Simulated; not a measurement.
# Cs2H and its competing phases

The calculation used an electronic-structure code, DFT PBE, scalar-relativistic, plane waves, PAW. Settings: cutoff 420 eV, Γ-centred meshes spaced at most about 0.3 Å⁻¹, and about 0.25 Å⁻¹ or finer for metals (2π included), Gaussian smearing. No spin polarisation.

The zero of energy is the elements' standard structures at the same level (H₂ as a molecule); no fitted shifts are applied.

These are static total energies at zero pressure. With hydrogen, zero-point motion can shift formation energies by some tens of meV/atom.

The competitors are the elements and 1 reference phase of this chemical system (from databases or known types: CsH), relaxed at the same level; other known phases may be missing.

The candidate was reached from: random cell.

```
Cs H
1.0
     6.47293    0.00000    0.00000
    -3.23647    5.60572    0.00000
     0.00000    0.00000    5.33718
Cs H
2 1
Direct
  0.33333 0.66667 0.50000
  0.66667 0.33333 0.50000
  0.00000 0.00000 0.50000
```

The lowest competing mixture at this composition:

```
phase      space group         source  share of atoms  ΔE_f (eV/atom)
   Cs                -        element          0.3333         -0.0025
  CsH  Fm-3m (No. 225)  textbook type          0.6667          -0.161
```

The lowest database cell of Cs (-0.0025) lies slightly below the reference, hence the non-zero entry.

Task: What are the hull's energy here, the candidate's formation energy and its margin?

Result: The hull lies at -0.108 eV/atom, the weighted sum of the last column. The candidate has 0.391 eV/atom, which is 0.50 eV/atom above it. The candidate matches no cell in the subsets of the Crystallography Open Database and the Materials Project at hand. The margin is far too high for a likely synthesis.
